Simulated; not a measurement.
**Structure search for AlSi2N**

Method: DFT PBE, scalar-relativistic, plane waves, PAW. Settings: cutoff 420 eV, Γ-centred meshes spaced at most about 0.3 Å⁻¹, and about 0.25 Å⁻¹ or finer for metals (2π included), Gaussian smearing. No spin polarisation.

Energies over the elements count from the elements' standard structures at the same level (N₂ as a molecule), with no fitted energy shifts.

All energies are static (0 K, no zero-point motion). The comparison covers the computed candidates alone.

Invented guesses were relaxed alike, and ends that match in structure were merged. ΔE counts from the first row. Coordination counts Al or Si atoms around N (for each partner element, those within 1.25 times its shortest distance or 1.15 times the sum of covalent radii, where it is the nearest in units of that sum or under 1.3). The ends were matched against large subsets of the Crystallography Open Database and the Materials Project, so a missing match doesn't prove that a structure is unreported.

```csv
#,reached from,type and space group,atoms,Å³/atom,coordination,ΔE (meV/atom),gap on mesh (eV),in databases
1,a cell proposed by chemical analogy,Pmn2_1 (No. 31),8,15.0,N 4,0,0.00,no match
2,a cell proposed by chemical analogy,P3m1 (No. 156),8,15.3,N 4,50,0.00,no match
3,a cell proposed by chemical analogy,P3m1 (No. 156),4,15.4,N 4,96,0.00,no match
4,a cell proposed by chemical analogy,R3m (No. 160),4,15.3,N 4,108,0.00,no match
5,a cell proposed by chemical analogy,Pmm2 (No. 25),4,14.4,N 4,148,0.00,no match
```

The lowest: Space group Pmn2_1 (No. 31), orthorhombic, a = 3.495 Å, b = 7.072 Å, c = 4.846 Å. Around Al lie 3 N at 1.96–2.03 Å and 1 Si at 2.45 Å; around Si on its first site lie 1 N at 1.83 Å and 3 Si at 2.30–2.33 Å; Si on its second site is surrounded by 3 Si at 2.30–2.33 Å and 1 Al at 2.45 Å; N has 1 Si at 1.83 Å and 3 Al at 1.96–2.03 Å. Its energy over the elements is −0.36 eV/atom. A negative formation energy is needed for stability but isn't enough: competing phases decide. An observed structure of this formula, if there is one, may be missing.

```cif
data_structure
_symmetry_space_group_name_H-M 'P 1'
_symmetry_Int_Tables_number 1
_cell_length_a 3.4950
_cell_length_b 7.0723
_cell_length_c 4.8465
_cell_angle_alpha 90.000
_cell_angle_beta 90.000
_cell_angle_gamma 90.000
_cell_volume 119.79
loop_
_atom_site_label
_atom_site_type_symbol
_atom_site_fract_x
_atom_site_fract_y
_atom_site_fract_z
_atom_site_occupancy
Al1 Al 0.50000 0.09657 0.55453 1
Al2 Al 0.00000 0.90343 0.05453 1
Si1 Si 0.50000 0.66889 0.43718 1
Si2 Si 0.00000 0.63177 0.73948 1
Si3 Si 0.00000 0.33111 0.93718 1
Si4 Si 0.50000 0.36823 0.23948 1
N1 N 0.50000 0.90105 0.26881 1
N2 N 0.00000 0.09895 0.76881 1
```

The second: Space group P3m1 (No. 156), trigonal, a = 3.498 Å, c = 11.578 Å. Around Al on its first site lie 1 N at 1.88 Å and 3 N at 2.08 Å; Al on its second site has 3 N at 2.09 Å and 1 Si at 2.50 Å; Si on its first site is surrounded by 1 N at 1.83 Å and 3 Si at 2.25 Å; N on its first site is surrounded by 1 Si at 1.83 Å and 3 Al at 2.08 Å; 4 more sites not described. Counting Al or Si atoms around N, the first and the second both have N 4. The first and the second both hold Si–Si nets. Cells relaxed within their symmetry can be saddle points. Some structure types and database cells were kept out of the candidates from the start, so a known form may be missing.
